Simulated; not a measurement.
Nb3Rh, a known structure type with other elements, at an estimated volume

```
Rh Nb
1.0
     5.09144    0.00000    0.00000
     0.00000    5.09144    0.00000
     0.00000    0.00000    5.09144
Rh Nb
2 6
Direct
  0.00000 0.00000 0.00000
  0.50000 0.50000 0.50000
  0.25000 0.00000 0.50000
  0.50000 0.75000 0.00000
  0.75000 0.00000 0.50000
  0.50000 0.25000 0.00000
  0.00000 0.50000 0.75000
  0.00000 0.50000 0.25000
```

Level: PBEsol, no spin polarisation; 420 eV; 7×7×7 Γ-centred mesh; fermi-dirac occupations (width 0.1 eV); the program, fixed geometry.

(1) Is the cell too large or too small?

(2) What is the formation energy?

(3) Metal or insulator?

(4) Give the Bader charges.

(5) What do density and ELF say about some of the short contacts?

Origin: a known structure type with other elements, at an estimated volume, so it need not be a known compound.

Results:

(1) The pressure is 2.2 GPa (compression positive), so with the atoms held at these fractions the cell would first expand.

(2) -0.28 eV an atom against the elements' usual phases (free molecules for gases, crystals otherwise, with no correction for O₂ or N₂), so it is bound against them; other compounds may still compete. Relaxing would lower it.

(3) It is a metal, with about 6.1 states/eV a cell as the mean within 0.25 eV of the Fermi level, mostly Nb d (73 %) and Rh d (17 %).

(4) Bader charges in e: Nb +0.53, Rh -1.59. In the mean Nb gives up most and Rh takes most.

(5) Nb–Nb at 2.55 Å: least valence density 0.50 e/Å³ and ELF 0.28 there. Rh–Nb at 2.85 Å: least valence density 0.31 e/Å³ and ELF 0.26 there. Both are smooth PAW fields, read partly inside the augmentation spheres.

Run time: the run behind this (8 atoms in its input) took 70 s (wall time) on one thread (processor not recorded). The program was a development build.
